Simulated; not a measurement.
**Bulk κ against median mean free path: a fit and a prediction**

The table holds median mean free path and bulk κ of 12 crystals, one entry left out.

Where the numbers come from: bulk κ: r²SCAN, phonon Boltzmann equation with three-phonon and isotope scattering, 300 K, full solution, mean over directions; the median mean free path: r²SCAN, phonon Boltzmann equation with three-phonon and isotope scattering, 300 K, relaxation-time approximation.

Runs started from generated or typed cells of the structure named: ZnSe; BAs; PbSe; InP; GaAs; GaP; GaSb; AlSb; AlAs; ZnTe; AlP. Spin–orbit coupling is left out unless named.

| crystal | median mean free path (nm) | bulk κ (W/(m·K)) |
|---|---|---|
| ZnSe (zinc blende) | 110 | 22 |
| BAs (zinc blende) | 1900 | 3100 |
| BaO (rock salt) | 4.3 | … |
| PbSe (rock salt) | 1.6 | 1.1 |
| InP (zinc blende) | 660 | 98 |
| GaAs (zinc blende) | 150 | 48 |
| GaP (zinc blende) | 1100 | 130 |
| GaSb (zinc blende) | 380 | 41 |
| AlSb (zinc blende) | 340 | 120 |
| AlAs (zinc blende) | 400 | 120 |
| ZnTe (zinc blende) | 290 | 22 |
| AlP (zinc blende) | 150 | 110 |

**Question.** Fit ln(bulk κ) = c + k × ln(median mean free path) by least squares to the 11 complete rows, with the units of the table, and predict the withheld value.

**Answer.** Logarithms (x, y): ZnSe (4.700, 3.091); BAs (7.550, 8.039); PbSe (0.470, 0.095); InP (6.492, 4.585); GaAs (5.011, 3.871); GaP (7.003, 4.868); GaSb (5.940, 3.714); AlSb (5.829, 4.787); AlAs (5.991, 4.787); ZnTe (5.670, 3.091); AlP (5.011, 4.700). Means: x̄ = 5.424, ȳ = 4.148. Sums of products about the means: Sxx = 34.37, Sxy = 30.74. Slope k = 30.74/34.37 = 0.894; intercept c = 4.148 − (0.894) × 5.424 = −0.701; r² = 0.77. For BaO, x = 1.459, so y = −0.701 + (0.894) × 1.459 = 0.603 and bulk κ = e^(0.603) = 1.8 W/(m·K).

The calculation gives 3.6 W/(m·K), a factor of 2.00 above the estimate. The fitted rows scatter by a factor of 2.63 (standard error of the fit), so this miss is within the scatter, in the logarithm; the row farthest from the line is BAs. The usual reason for the trend: κ is heat capacity times speed times path, and the path varies most. The line is a summary of these rows, no law.

Four-phonon, defect and interface scattering are left out, and meshes follow a common rule, untested for each crystal. The rows are a sample with a lean to familiar crystals, kept because the fitted rows follow a line with r² over 0.75 in the expected sense, which many samples do not; the withheld row is never an end of the range. As a rule kept out of such tables: 4f compounds, open-shell compounds run without a Hubbard term, cells found unstable in the tests at hand, cells close to a higher symmetry, and runs set to a pressure or over 12 % in volume from the crystal's fullest run.
